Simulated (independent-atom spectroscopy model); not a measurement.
Calculated thin-foil intensities (RBEB ionisation, xraylib yields and rates) for an ideal detector. Only a fixed set of main lines is modelled (Kα, Kβ; from Sc Lℓ, Lη, Lα, Lβ1-4,6,15, Lγ1-3; from Gd Mα and Mβ, which are rough), and Siegbahn partners within 80 eV are merged at their weighted mean. Lines under 0.5 % are left out. Conditions: 120 keV beam, spectrum up to 20 keV.

Q: Every element of the compound shows at least one peak. Which elements are present, and in what ratio?

| energy (keV) | relative intensity |
| --- | --- |
| 1.204 | 2.8 |
| 1.245 | 1.1 |
| 1.379 | 63.0 |
| 1.419 | 26.9 |
| 1.490 | 3.7 |
| 1.909 | 100.0 |
| 1.977 | 30.4 |
| 3.188 | 2.4 |
| 3.437 | 0.79 |
| 3.604 | 63.7 |
| 3.844 | 27.8 |
| 3.915 | 10.6 |
| 4.101 | 8.0 |
| 4.349 | 3.6 |
| 4.600 | 2.2 |
| 7.822 | 2.7 |
| 8.904 | 56.2 |
| 9.336 | 0.60 |
| 10.176 | 3.3 |
| 10.217 | 0.65 |
| 10.354 | 22.4 |
| 10.511 | 4.0 |
| 10.596 | 10.2 |
| 11.208 | 42.1 |
| 12.096 | 4.3 |
| 12.466 | 1.9 |
| 12.494 | 6.3 |

In this model the signal per atom, relative to the largest, is 0.630 for the peak at 1.379, 1.00 for the peak at 1.909, 0.637 for the peak at 3.604.

A: SbOsSe. Assignments: 1.204 Se Lℓ, 1.245 Se Lη, 1.379 Se Lα1,2, 1.419 Se Lβ1, 1.490 Se Lβ3,4, 1.909 Os Mα1,2, 1.977 Os Mβ, 3.188 Sb Lℓ, 3.437 Sb Lη, 3.604 Sb Lα1,2, 3.844 Sb Lβ1, 3.915 Sb Lβ3,4, 4.101 Sb Lβ2,15, 4.349 Sb Lγ1, 4.600 Sb Lγ2,3, 7.822 Os Lℓ, 8.904 Os Lα1,2, 9.336 Os Lη, 10.176 Os Lβ4, 10.217 Os Lβ6, 10.354 Os Lβ1, 10.511 Os Lβ3, 10.596 Os Lβ2,15, 11.208 Se Kα1,2, 12.096 Os Lγ1, 12.466 Os Lγ2,3, 12.494 Se Kβ1,3. Intensity over signal per atom gives Se 63.0/0.630 ≈ 100, Os 100.0/1.00 ≈ 100, Sb 63.7/0.637 ≈ 100, in the ratio 1 : 1 : 1.
